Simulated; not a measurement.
Input file for the program:

Input:
```yaml
crystal:
  lattice:
    - [3.892311931, 0.0, 0.0]
    - [-1.9461559655, 3.3708410117, 0.0]
    - [0.0, 0.0, 4.5851015795]
  atoms:
    - { symbol: Al, position: [0.0, 0.0, 0.0] }
    - { symbol: Co, position: [0.6666666667, 0.3333333333, 0.1617791602] }
    - { symbol: Co, position: [0.3333333333, 0.6666666667, 0.8382208398] }
    - { symbol: Si, position: [0.3333333333, 0.6666666667, 0.3481881358] }
    - { symbol: Si, position: [0.6666666667, 0.3333333333, 0.6518118642] }
kpoints:
  mp_grid: { grid: [12, 12, 9] }
hamiltonian:
  xc: r2scan
  pseudopotentials: { kind: paw }
scf:
  occupations: { method: gaussian, width: 0.05 }
relax:
  f_tol: 0.01
  max_steps: 60
  cell: { stress_tol: 0.015 }
output: { eigenvalues: true }
```

Output (shortened):

```
Pseudopotential: Al, paw, valence charge 3
Pseudopotential: Co, paw, valence charge 17
Pseudopotential: Si, paw, valence charge 4
Functional definition: r2SCAN
Crystal: 5 atoms, lattice volume = 60.158 Å³
Basis set: ecut = 500 eV, 1511 PW (Γ), exchange–correlation on 120×120×144 points (64 copies of the dense FFT grid, shifted against one another)
Bands: 28, of which v1, the nominal top of the filled ones, is band 23 counted from 1 (22 counted from 0)
Symmetry: 12 space group operations
Space group: P-3m1 (ITA 164), of the structure as read, at distance tolerance 3.9e-5 Å
k-points: 143 of 1296
SCF iter   1: F=—  HF=-12083.832903 eV  |F-HF|=—  |Δ(HF+E_count)|=         —  Δρ=3.13e-2  dr2=5.37e-1  dr2_τ=1.26e-1  ethr=1.77e-3  ⟨swp⟩=6.7  Hψ=18875  notcnv=0
preconditioner: auto → Kerker (q_TF=auto, 2.599 Å⁻¹)
SCF iter   2: F=—  HF=-12083.969613 eV  |F-HF|=—  |Δ(HF+E_count)|=   1.37e-1  Δρ=3.18e-2  dr2=3.40e-1  dr2_τ=1.98e-3  ethr=1.19e-3  ⟨swp⟩=3.0  Hψ=8431  notcnv=0  defer=175
SCF iter   3: F=—  HF=-12083.923704 eV  |F-HF|=—  |Δ(HF+E_count)|=   4.59e-2  Δρ=6.94e-3  dr2=4.47e-2  dr2_τ=2.93e-4  ethr=7.55e-4  ⟨swp⟩=2.0  Hψ=5760  notcnv=0  defer=175
SCF iter   4: F=—  HF=-12083.918418 eV  |F-HF|=—  |Δ(HF+E_count)|=   5.29e-3  Δρ=2.60e-3  dr2=3.81e-3  dr2_τ=4.17e-5  ethr=9.93e-5  ⟨swp⟩=2.0  Hψ=5502  notcnv=0  defer=175
SCF iter   5: F=—  HF=-12083.918430 eV  |F-HF|=—  |Δ(HF+E_count)|=   1.23e-5  Δρ=1.55e-3  dr2=8.80e-4  dr2_τ=2.18e-4  ethr=8.46e-6  ⟨swp⟩=2.0  Hψ=6333  notcnv=0  defer=175
SCF iter   6: F=—  HF=-12083.918370 eV  |F-HF|=—  |Δ(HF+E_count)|=   6.02e-5  Δρ=6.69e-4  dr2=1.88e-4  dr2_τ=6.33e-6  ethr=1.96e-6  ⟨swp⟩=2.0  Hψ=5208  notcnv=0  defer=175
SCF iter   7: F=—  HF=-12083.918403 eV  |F-HF|=—  |Δ(HF+E_count)|=   3.35e-5  Δρ=1.43e-4  dr2=1.42e-5  dr2_τ=9.13e-7  ethr=4.18e-7  ⟨swp⟩=2.1  Hψ=5735  notcnv=0  defer=175
SCF iter   8: F=—  HF=-12083.918404 eV  |F-HF|=—  |Δ(HF+E_count)|=   4.81e-7  Δρ=6.04e-5  dr2=1.92e-6  dr2_τ=2.65e-8  ethr=3.16e-8  ⟨swp⟩=2.1  Hψ=5834  notcnv=0  defer=175
SCF iter  11: F=-12083.918404 eV  HF=-12083.918404 eV  |F-HF|=1.56e-9  |Δ(HF+E_count)|=   1.90e-8  Δρ=2.30e-6  dr2=2.24e-9  dr2_τ=2.26e-10  ethr=2.22e-10  ⟨swp⟩=9.1  Hψ=16233  notcnv=0
SCF 1 converged in 11 iterations: F = -12083.918404 eV  dr2 = 2.24e-9
relax step   1: F+E_penalty+E_count = -12083.91840385 eV  Δ(F+E_penalty+E_count) = +0.000e0 eV  max|allowed force component| = 1.122e-2 eV/Å  Δτ_max = 0.0000 Å  P = +0.020 GPa  Ω = 60.158 Å³  (11 SCF iters, dr2 threshold 1.00e-7 eV, accepted)
Crystal: 5 atoms, lattice volume = 60.164 Å³
iter 1 solved again at ethr=9.57e-9 eV; its pass at ethr=3.10e-3 eV (dr2=4.31e-6 eV) is discarded
SCF iter   1: F=—  HF=-12083.918410 eV  |F-HF|=—  |Δ(HF+E_count)|=         —  Δρ=6.43e-5  dr2=4.42e-6  dr2_τ=3.97e-5  ethr=9.57e-9  ⟨swp⟩=2.0  Hψ=20045  notcnv=0
preconditioner: auto → Kerker (q_TF=auto, 2.599 Å⁻¹)
SCF iter   2: F=—  HF=-12083.918422 eV  |F-HF|=—  |Δ(HF+E_count)|=   1.21e-5  Δρ=3.37e-5  dr2=1.36e-6  dr2_τ=4.79e-8  ethr=9.57e-9  ⟨swp⟩=2.0  Hψ=7170  notcnv=0
SCF iter   3: F=—  HF=-12083.918422 eV  |F-HF|=—  |Δ(HF+E_count)|=   2.87e-7  Δρ=1.24e-5  dr2=1.67e-7  dr2_τ=1.13e-8  ethr=3.03e-9  ⟨swp⟩=2.5  Hψ=5756  notcnv=0
SCF iter   4: F=-12083.918422 eV  HF=-12083.918422 eV  |F-HF|=1.27e-8  |Δ(HF+E_count)|=   3.72e-8  Δρ=7.39e-6  dr2=2.09e-8  dr2_τ=1.92e-10  ethr=1.18e-10  ⟨swp⟩=5.0  Hψ=14797  notcnv=0
SCF 2 converged in 4 iterations: F = -12083.918422 eV  dr2 = 2.09e-8
relax step   2: F+E_penalty+E_count = -12083.91842166 eV  Δ(F+E_penalty+E_count) = -1.781e-5 eV  max|allowed force component| = 3.642e-3 eV/Å  Δτ_max = 0.0003 Å  P = +0.012 GPa  Ω = 60.164 Å³  energy of the carried Pulay correction = -1.869e-6 eV  (4 SCF …
Crystal: 5 atoms, lattice volume = 60.171 Å³
iter 1 solved again at ethr=3.80e-9 eV; its pass at ethr=3.10e-3 eV (dr2=1.71e-6 eV) is discarded
SCF iter   1: F=—  HF=-12083.918423 eV  |F-HF|=—  |Δ(HF+E_count)|=         —  Δρ=5.35e-5  dr2=1.81e-6  dr2_τ=8.01e-6  ethr=3.80e-9  ⟨swp⟩=2.5  Hψ=20175  notcnv=0
preconditioner: auto → Kerker (q_TF=auto, 2.599 Å⁻¹)
SCF iter   2: F=—  HF=-12083.918426 eV  |F-HF|=—  |Δ(HF+E_count)|=   3.20e-6  Δρ=4.17e-5  dr2=1.06e-6  dr2_τ=1.56e-8  ethr=3.80e-9  ⟨swp⟩=2.0  Hψ=7201  notcnv=0
SCF iter   3: F=—  HF=-12083.918426 eV  |F-HF|=—  |Δ(HF+E_count)|=   2.34e-8  Δρ=4.87e-5  dr2=9.88e-7  dr2_τ=7.01e-9  ethr=2.36e-9  ⟨swp⟩=2.0  Hψ=5408  notcnv=0
SCF iter   4: F=—  HF=-12083.918426 eV  |F-HF|=—  |Δ(HF+E_count)|=   1.43e-7  Δρ=5.08e-6  dr2=3.03e-8  dr2_τ=1.38e-9  ethr=2.20e-9  ⟨swp⟩=2.1  Hψ=4981  notcnv=0
SCF iter   5: F=-12083.918426 eV  HF=-12083.918426 eV  |F-HF|=6.18e-10  |Δ(HF+E_count)|=   3.56e-9  Δρ=2.52e-6  dr2=2.75e-9  dr2_τ=2.48e-10  ethr=2.71e-11  ⟨swp⟩=5.0  Hψ=15138  notcnv=0
SCF 3 converged in 5 iterations: F = -12083.918426 eV  dr2 = 2.75e-9
relax step   3: F+E_penalty+E_count = -12083.91842584 eV  Δ(F+E_penalty+E_count) = -4.176e-6 eV  max|allowed force component| = 1.086e-3 eV/Å  Δτ_max = 0.0001 Å  P = -0.003 GPa  Ω = 60.171 Å³  energy of the carried Pulay correction = -4.215e-6 eV  (5 SCF …
Crystal: 5 atoms, lattice volume = 60.171 Å³
iter 1 solved again at ethr=1.78e-6 eV; its pass at ethr=3.10e-3 eV (dr2=8.03e-4 eV) is discarded
SCF iter   1: F=—  HF=-12083.918429 eV  |F-HF|=—  |Δ(HF+E_count)|=         —  Δρ=4.56e-6  dr2=6.39e-9  dr2_τ=1.41e-9  ethr=1.78e-6  ⟨swp⟩=3.0  Hψ=28092  notcnv=0
preconditioner: auto → Kerker (q_TF=auto, 2.599 Å⁻¹)
SCF iter   2: F=—  HF=-12083.918429 eV  |F-HF|=—  |Δ(HF+E_count)|=   2.86e-7  Δρ=8.25e-6  dr2=2.61e-8  dr2_τ=3.52e-10  ethr=1.42e-11  ⟨swp⟩=4.0  Hψ=10931  notcnv=0
SCF iter   3: F=—  HF=-12083.918429 eV  |F-HF|=—  |Δ(HF+E_count)|=   2.52e-9  Δρ=1.76e-6  dr2=1.41e-9  dr2_τ=9.46e-11  ethr=1.42e-11  ⟨swp⟩=2.0  Hψ=5482  notcnv=0
SCF iter   4: F=—  HF=-12083.918429 eV  |F-HF|=—  |Δ(HF+E_count)|=  1.71e-10  Δρ=1.44e-6  dr2=8.76e-10  dr2_τ=7.03e-11  ethr=3.13e-12  ⟨swp⟩=2.0  Hψ=5992  notcnv=0
SCF iter   5: F=—  HF=-12083.918429 eV  |F-HF|=—  |Δ(HF+E_count)|=  6.91e-11  Δρ=9.26e-7  dr2=3.70e-10  dr2_τ=9.82e-12  ethr=1.95e-12  ⟨swp⟩=1.0  Hψ=4004  notcnv=0
SCF iter   6: F=—  HF=-12083.918429 eV  |F-HF|=—  |Δ(HF+E_count)|=  3.46e-11  Δρ=1.06e-7  dr2=6.19e-12  dr2_τ=8.62e-14  ethr=1.00e-12  ⟨swp⟩=2.5  Hψ=5235  notcnv=0
SCF iter   7: F=—  HF=-12083.918429 eV  |F-HF|=—  |Δ(HF+E_count)|=  3.64e-12  Δρ=1.08e-7  dr2=4.59e-12  dr2_τ=1.12e-13  ethr=1.00e-12  ⟨swp⟩=5.3  Hψ=16422  notcnv=0
SCF iter   8: F=-12083.918429 eV  HF=-12083.918429 eV  |F-HF|=0.00e0  |Δ(HF+E_count)|=  5.46e-12  Δρ=2.53e-8  dr2=2.77e-13  dr2_τ=1.88e-15  ethr=1.00e-12  ⟨swp⟩=5.0  Hψ=15447  notcnv=0
SCF 4 converged in 8 iterations: F = -12083.918429 eV  dr2 = 2.77e-13
relax step   4: F+E_penalty+E_count = -12083.91842905 eV  Δ(F+E_penalty+E_count) = -3.218e-6 eV  max|allowed force component| = 1.122e-3 eV/Å  Δτ_max = 0.0000 Å  P = -0.003 GPa  Ω = 60.171 Å³  stress off target by 6.12e-3 GPa  SCF on the basis re-selected at …
basis re-selected at this cell: Δ(F+E_penalty+E_count) = -3.218e-6 eV, ΔP = +0.000 GPa vs the last step
the relaxation is at rest under the 12 symmetry operations that the run kept from its start: a minimum is not shown …
SCF converged after 8 iterations
Free energy (F): -12083.918429 eV
Harris-Foulkes:  -12083.918429 eV  (|F-HF|=0.00e0)
Internal energy: -12083.916680 eV  (E = F + TS)
E sigma→0 (E₀):  -12083.917555 eV
Entropy (-TS):   -0.001749 eV (-0.350 meV/atom)
Fermi energy:    13.872456 eV
--- Per-component energies (eV) ---
  E_band       = -602.944257
  E_kinetic    = 1036.612487
  E_local      = -8109.804582  (includes V_loc(G=0)·N_el)
  E_nonlocal   = 971.985174
  E_hartree    = 3550.749138
  E_xc         = -462.808048
  E_vxc        = -603.641753  (∫ρ·V_xc dr)
  E_paw        = -4565.687645  (= ΣΔE_a)
  E_vpaw       = -1035.764390  (= ΣTr[D̂ρ^β])
  E_aug_tail   = 0.000083  (compensation charges beyond the density's cutoff)
  E_vtau       = 36.170386  (kinetic-family band-sum trace: ∫τ·v_τ [+ j·A + Jᵃ·Aᵃ] dr)
  E_ewald      = -4504.159902
  E_core_change = -0.803386  (= ΣΔE_core)
  E_smearing   = -0.001749  (= −TS)
  E_closure    = 0.000000  (closes the sum)
  Σ components = -12083.918429   (vs F -12083.918429, Δ=0.00e0)
  [band-id]    e_kinetic+e_local+e_nonlocal+2·e_hartree+e_vxc+e_vpaw+e_augmentation_tail+e_vtau = -602.944319   (vs E_band -602.944257, Δ=-6.21e-5)
--- Forces (eV/Å), atoms counted from 1 ---
  atom   1  Al     0.00000000     0.00000000     0.00000000
  atom   2  Co     0.00000000     0.00000000    -0.00112181
  atom   3  Co     0.00000000     0.00000000     0.00112181
  atom   4  Si     0.00000000     0.00000000     0.00052662
  atom   5  Si     0.00000000     0.00000000    -0.00052662
  max |Σ_I F_I| component: 6.48e-17 eV/Å
--- Stress (GPa, compression-positive) ---
       -0.001825       0.000000       0.000000
        0.000000      -0.001825       0.000000
        0.000000       0.000000      -0.006118
  P = ⅓ Tr σ = -0.0033 GPa (-0.033 kbar)
--- Band table (eV; the first three rows and the last of 143) ---
  k-point 0: bands = ["-84.3316", "-84.3213", "-46.3084", "-46.2777", "-46.1728", "-46.1728", "-46.1361", "-46.1361", "0.3872", "6.2461", "7.3495", "9.7919", "9.7919", "10.4374", "10.4374", "11.2103", "11.2103", "12.1630", "12.6316", "12.6316", "12.7366", …
  k-point 1: bands = ["-84.3316", "-84.3213", "-46.3084", "-46.2779", "-46.1728", "-46.1728", "-46.1361", "-46.1361", "0.4796", "5.6244", "7.8200", "9.7138", "9.7138", "10.4551", "10.4551", "11.2935", "11.2935", "12.0336", "12.6626", "12.6626", "13.2021", …
  k-point 2: bands = ["-84.3316", "-84.3213", "-46.3082", "-46.2785", "-46.1727", "-46.1727", "-46.1362", "-46.1362", "0.7539", "4.6220", "8.4173", "9.5610", "9.5610", "10.4548", "10.4548", "11.5261", "11.5261", "11.9147", "12.7065", "12.7065", "14.2479", …
  k-point 142: bands = ["-84.3263", "-84.3263", "-46.2973", "-46.2973", "-46.1798", "-46.1516", "-46.1516", "-46.1310", "4.9216", "4.9216", "7.0752", "7.0752", "7.1594", "7.8107", "10.8973", "10.8973", "11.5603", "12.1367", "12.3997", "12.5297", "12.5297", …
--- Relaxed structure (3 steps of the walk, 3 accepted, 1 SCFs on fresh bases) ---
  F+E_penalty+E_count = -12083.91842905 eV   max|allowed force component| = 1.122e-3 eV/Å   (the final SCF, on the basis selected at the relaxed cell)
  cell:  # Å, volume = 60.1710 Å³
    - [3.893501029186376, 0.0, 0.0]
    - [-1.946750514593188, 3.371870800936259, 0.0]
    - [0.0, 0.0, 4.583276633850952]
  atoms:
    - { symbol: Al, position: [0.0, 0.0, 4.421718300208356e-75] }
    - { symbol: Co, position: [0.6666666666666666, 0.3333333333333333, 0.1618435882190349] }
    - { symbol: Co, position: [0.3333333333333333, 0.6666666666666666, 0.8381564117809649] }
    - { symbol: Si, position: [0.3333333333333333, 0.6666666666666666, 0.3481851935540549] }
    - { symbol: Si, position: [0.6666666666666666, 0.3333333333333333, 0.651814806445945] }
```

Cost: around 3 core-minutes (rough) on shared cores.

The first step of the workflow began from a Materials Project structure, measured or hypothetical; the Crystallography Open Database copy checked does not list it. Its standing as an ambient phase is unchecked. The cell was relaxed with r²SCAN under the symmetry of its start; its stability against distortions is not shown here. The run is not spin-polarised.

Potentials: the later of the program's two PAW sets.

The program is a plane-wave DFT code.
